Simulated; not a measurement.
The relaxed structure here is a generated cell of ZrRh: the first start was made by placing the elements on the sites of a structure type, and the end was not matched to a known phase here, so it may be hypothetical.

One stationary structure of ZrRh. Level of theory: PBE (plane waves to 420 eV, PAW, scalar-relativistic).

```cif
data_Rh2Zr2
_chemical_formula_sum 'Zr2 Rh2'
_space_group_name_H-M_alt 'P 1'
_space_group_IT_number 1
_cell_length_a 4.37224
_cell_length_b 4.37224
_cell_length_c 5.46497
_cell_angle_alpha 90.000
_cell_angle_beta 90.000
_cell_angle_gamma 90.000
loop_
_space_group_symop_operation_xyz
  'x, y, z'
loop_
_atom_site_label
_atom_site_type_symbol
_atom_site_fract_x
_atom_site_fract_y
_atom_site_fract_z
_atom_site_occupancy
Zr1 Zr 0.00000 0.50000 0.00000 1
Zr2 Zr 0.50000 0.00000 0.50000 1
Rh1 Rh 0.00000 0.00000 0.25000 1
Rh2 Rh 0.00000 0.00000 0.75000 1
```

**Question.** Determine the symmetry and give the standard cell with its independent sites.

**Answer.** Space group P4₂/mmc (No. 131); a = b = 4.3722 Å, c = 5.4650 Å, α = β = γ = 90.00°

```
atom  site  symmetry       x       y       z
----  ----  --------  ------  ------  ------
Zr      2c      mmm.  0.0000  0.5000  0.0000
Rh      2e      -4m2  0.0000  0.0000  0.2500
```

This is the AFLOW prototype AB_tP4_131_c_e (B17, as in PtS).

**Question.** Give the shortest distances between elements (the closest pairs, up to four, under 3.6 Å).

**Answer.** Rh–Zr 2.58 Å; Rh–Rh 2.73 Å.

The volume per atom is 26.12 Å³ and the density comes out as 6.17 g/cm³. The band gap is zero (metallic) and the density of states at the Fermi level is about 1.3 states/eV/atom (0.05 eV Fermi–Dirac broadening, 11×11×9 k-mesh).

No spin polarisation in the result.

The run could not lose the symmetry of its start: the end is stationary, and may be a saddle point rather than a minimum.

All atoms sit on sites fixed by symmetry, so only the cell could relax.
